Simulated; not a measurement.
With PBEsol in a plane-wave PAW code, Be5Au in the cubic phase (F-43m; Be on 16e, Be on 4c, Au on 4a) relaxes to a = 6.072 Å. Its formation energy from the elements is -0.12 eV/atom, with no fitted shifts.

Electronic character: metallic (no gap). Gap from PBEsol with spin–orbit coupling: none (metallic).

The bulk modulus is 146 GPa. The relaxed-ion elastic constants in GPa are C11 = 330, C12 = 54.0, C44 = 120. The elastic constants imply a Debye temperature near 653 K. The highest mode at Γ lies at 821 cm⁻¹.

The first step of the workflow began from a Materials Project structure, measured or hypothetical; the Crystallography Open Database files this formula in space group No. 216, but the cells were not matched. Whether it is the stable phase at ambient conditions was not checked. Symmetry was held in the PBEsol relaxation; its stability against distortions is not shown here. As this level gives no gap, shear constants depend on the k-mesh and smearing (Fermi–Dirac, 0.1 eV here). As this level gives no gap, phonon frequencies hold no LO–TO term and depend on the k-mesh and smearing (Fermi–Dirac, 0.1 eV here). The references are the lowest solids computed at this level, not always the standard phases. Spin–orbit coupling is left out wherever it is not named.

Potentials: the later of the program's two PAW sets.
